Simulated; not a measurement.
# LuBi$_{2}$ClO$_{4}$: relaxation

The command:

```bash
dft run input.yaml --threads 2 --pin off --max-ram 2560MiB --backend cpu --events-out ev --progress --plain --runs-dir out
```

The input file (plane waves):

```yaml
crystal:
  lattice:
    - [3.90316144, 0.00722913, 0.00059847]
    - [0.00722913, 3.90883071, -0.0032845]
    - [0.00138598, -0.00760823, 9.03826978]
  atoms:
    - { symbol: Cl, position: [0.005514, 0.037504, 0.511679] }
    - { symbol: Lu, position: [0.018057, 0.970133, 0.002478] }
    - { symbol: O, position: [0.52088, 0.048937, 0.850186] }
    - { symbol: O, position: [0.035259, 0.49399, 0.862531] }
    - { symbol: O, position: [0.554743, 0.937623, 0.164784] }
    - { symbol: O, position: [0.009402, 0.526812, 0.171266] }
    - { symbol: Bi, position: [0.52354, 0.425105, 0.731653] }
    - { symbol: Bi, position: [0.479362, 0.616667, 0.283853] }
kpoints:
  mp_grid: { grid: [5, 5, 2], shift: [0.0, 0.5, 0.0] }
magnetization:
  spin_polarized: false
scf:
  occupations: { method: fermi_dirac, width: 0.0122 }
  lower_state_search: "off"
hamiltonian:
  pseudopotentials: { kind: paw }
  xc: lda
basis:
  ecutwfc: 420
  fft_grid_basis: typed
relax:
  max_steps: 80
  cell: { p_target: 0.0 }
output:
  forces: true
  stress: true
  eigenvalues: true
  populations: true
  elf: true
  write_potential: true
  volumetric_format: npy
  dos:
    e_range: [-12, 8]
    de: 0.05
    projected: { site_lists: { Bi: [Bi], Cl: [Cl], Lu: [Lu], O: [O] } }
  bader: false
checkpoint:
  read: saved_state
```

Origin of the cell: a known structure type with other elements, at an estimated volume, so it need not be a known compound.

The saved state is a converged single point of the same cell.

Steps («new basis» is an SCF on plane waves selected anew at the same cell):

```json
{"step": "1", "ΔF (meV/atom)": "0.0", "max force component (eV/Å)": "12.902", "P (GPa)": "8.98", "volume (Å³)": "137.89", "SCF iterations": "7", "step was": "accepted"}
{"step": "2", "ΔF (meV/atom)": "-418.9", "max force component (eV/Å)": "2.927", "P (GPa)": "-1.03", "volume (Å³)": "132.61", "SCF iterations": "9", "step was": "accepted"}
{"step": "3", "ΔF (meV/atom)": "-505.8", "max force component (eV/Å)": "1.226", "P (GPa)": "1.54", "volume (Å³)": "126.91", "SCF iterations": "10", "step was": "accepted"}
{"step": "4", "ΔF (meV/atom)": "-546.2", "max force component (eV/Å)": "0.090", "P (GPa)": "-1.07", "volume (Å³)": "126.96", "SCF iterations": "8", "step was": "accepted"}
{"step": "5", "ΔF (meV/atom)": "-549.5", "max force component (eV/Å)": "0.069", "P (GPa)": "-0.14", "volume (Å³)": "125.42", "SCF iterations": "7", "step was": "accepted"}
{"step": "6", "ΔF (meV/atom)": "-550.3", "max force component (eV/Å)": "0.030", "P (GPa)": "0.04", "volume (Å³)": "124.41", "SCF iterations": "7", "step was": "accepted"}
{"step": "7", "ΔF (meV/atom)": "-550.3", "max force component (eV/Å)": "0.007", "P (GPa)": "0.00", "volume (Å³)": "124.60", "SCF iterations": "7", "step was": "accepted"}
{"step": "8", "ΔF (meV/atom)": "-546.7", "max force component (eV/Å)": "0.009", "P (GPa)": "-0.36", "volume (Å³)": "124.60", "SCF iterations": "8", "step was": "new basis"}
{"step": "9", "ΔF (meV/atom)": "-547.0", "max force component (eV/Å)": "0.008", "P (GPa)": "0.00", "volume (Å³)": "124.06", "SCF iterations": "6", "step was": "accepted"}
{"step": "10", "ΔF (meV/atom)": "-546.8", "max force component (eV/Å)": "0.008", "P (GPa)": "-0.01", "volume (Å³)": "124.06", "SCF iterations": "7", "step was": "new basis"}
```

The starting structure.

Space group P1 (No. 1); the run's cell has a = 3.903 Å, b = 3.909 Å, c = 9.038 Å, α = 90.10°, β = 89.98°, γ = 89.79°. Shortest distances: Bi–O 1.68 Å, Lu–O 2.25 Å, O–O 2.39 Å, Bi–Cl 3.12 Å, Bi–Lu 3.41 Å, Cl–O 3.60 Å.

After:

Space group P4/mmm (No. 123); the run's cell has a = 3.780 Å, b = 3.780 Å, c = 8.682 Å, α = 90.00°, β = 90.00°, γ = 90.00°. Shortest distances: Bi–O 2.20 Å, Lu–O 2.31 Å, O–O 2.64 Å, Bi–Cl 3.27 Å, Cl–O 3.56 Å.

```xyz
8
Lattice="3.7805 0.0000 0.0000 0.0000 3.7799 0.0000 0.0001 0.0000 8.6821" Properties=species:S:1:pos:R:3 pbc="T T T"
Cl    0.0694    0.0269    4.4262
Lu    0.0693    3.8067    0.0851
O     1.9597    0.0268    7.4456
O     0.0694    1.9167    7.4454
O     1.9596    3.8067    1.4068
O     0.0694    1.9167    1.4069
Bi    1.9597    1.9167    6.3179
Bi    1.9595    1.9168    2.5344
```

* Free energy lowered by: 546.8 meV/atom
* Volume change: -10.03 %
* Final pressure: -0.01 GPa
* Relaxation steps listed: 10
* Formation energy (elements under the same functional, gases as molecules, uncorrected): -2.309 eV/atom

Caveats: no spin-orbit coupling, though heavy elements are present; the given cell is far from equilibrium, with atoms too close or a volume far off.

It ran for 260 s of wall time on 2 CPU thread(s) of a shared host, from a saved density.
